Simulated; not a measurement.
# How far is this InGa3P2 from the hull?

The calculation used an electronic-structure code, DFT PBE, scalar-relativistic, plane waves, PAW. All cells share a 420 eV cutoff and Γ-centred k meshes spaced at most about 0.3 Å⁻¹ (about 0.25 or finer for metals, 2π included). No spin polarisation.

The zero of energy is the elements' standard structures at the same level; no fitted shifts are applied. The references include black phosphorus.

All energies are static (0 K, no zero-point motion). The reference form of P is held partly by dispersion forces, which this level lacks.

The competitors are the elements and 7 reference phases of this chemical system (from databases or known types: GaP, In3Ga, InGa, InGa3, InGaP2, InP, InP3), relaxed at the same level; other known phases may be missing.

The candidate was reached from: random cell.

Space group P6/mmm (No. 191). a = 4.936 Å, b = 4.936 Å, c = 9.484 Å, α = 90.00°, β = 90.00°, γ = 120.00°
```json
{"atom": "In", "site": "1a", "symmetry": "6/mmm", "x": "0.0000", "y": "0.0000", "z": "0.0000"}
{"atom": "Ga", "site": "2d", "symmetry": "-6m2", "x": "0.3333", "y": "0.6667", "z": "0.5000"}
{"atom": "Ga", "site": "1b", "symmetry": "6/mmm", "x": "0.0000", "y": "0.0000", "z": "0.5000"}
{"atom": "P", "site": "2e", "symmetry": "6mm", "x": "0.0000", "y": "0.0000", "z": "0.7397"}
```

Problem. Into what would it decompose?

Solution. Its formation energy is 0.638 eV/atom. The lowest competing mixture at this composition is this:

| phase | space group | source | share of atoms | ΔE_f (eV/atom) |
| --- | --- | --- | --- | --- |
| In | - | element | 0.1667 | -0.0017 |
| Ga | - | element | 0.1667 | -0.0013 |
| GaP | F-43m (No. 216) | Materials Project | 0.6667 | -0.432 |

The lowest database cells of In (-0.0017) and Ga (-0.0013) lie slightly below the reference, hence the non-zero entries.

The mixture lies at -0.289 eV/atom, and the candidate lies 0.93 eV/atom above it. The candidate matches no cell in the subsets of the Crystallography Open Database and the Materials Project at hand. A phase this far over the hull is unlikely to be made.
